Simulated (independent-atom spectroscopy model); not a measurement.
Calculated: angle-resolved photoelectron peak ratio of a uniform film on a substrate, with effective attenuation lengths from TPP-2M inelastic mean free paths (nominal band gaps) corrected for elastic scattering by the single-scattering albedo, Dirac-Hartree-Slater cross sections, magic-angle geometry in the dipole approximation. Angles are from the surface normal. Film ZnSe (5.05 g/cm³) on SiC (3.21 g/cm³), photon energy 1486.7 eV, peaks Zn 2p3/2 (film) and C 1s (substrate).

Attenuation lengths: 0.893 nm for the film peak in the film, 1.92 nm for the substrate peak in the film and 2.32 nm in the substrate.

Q: The model is R = R∞·[1 − exp(−d/(L_f cos θ))]/exp(−d/(L_s cos θ)), with L_f and L_s the lengths of the film and substrate peaks in the film, and R∞ = 3.211 the ratio of the two bulk signals. How thick is the film?

```
emission angle (°)  film/substrate ratio
                 0                  11.1
                10                  11.4
                20                  12.2
                30                  13.9
                40                  17.2
                45                  20.0
                50                  24.2
                55                  31.0
```

A: d = 2.5 nm. At normal emission 1 − exp(−d/L_f) = 0.939 and exp(−d/L_s) = 0.271, which gives R ≈ 11.1.
